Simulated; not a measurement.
PbF2:
```
PbF2
1.0
    0.00000     2.90569     2.90569
    2.90569     0.00000     2.90569
    2.90569     2.90569     0.00000
Pb F
1 2
Direct
  0.00000   0.00000   0.00000
  0.25000   0.25000   0.25000
  0.75000   0.75000   0.75000
```

Cartesian axes are those of the cell as given.

Q: Give the high-frequency dielectric tensor and the Born effective charge tensors of the independent atoms from DFPT, LDA in a plane-wave PAW code.

A: 
ε∞:
```
3.46  0.00  0.00
0.00  3.46  0.00
0.00  0.00  3.46
```
Z* of atom 1 (Pb), rows: field, columns: displacement, in e:
```
3.25  0.00  0.00
0.00  3.25  0.00
0.00  0.00  3.25
```
Z* of atom 2 (F), rows: field, columns: displacement, in e:
```
-1.62   0.00   0.00
 0.00  -1.62   0.00
 0.00   0.00  -1.62
```

Born charges measure polarisation by displacement and can exceed static charges by far.

Space group Fm-3m (fluorite). Symmetry was held in the LDA relaxation; phonons on a q-mesh show no instability. Scalar-relativistic: spin–orbit coupling is off unless named, which matters more the heavier the elements.

Potentials: the later of the program's two PAW sets.
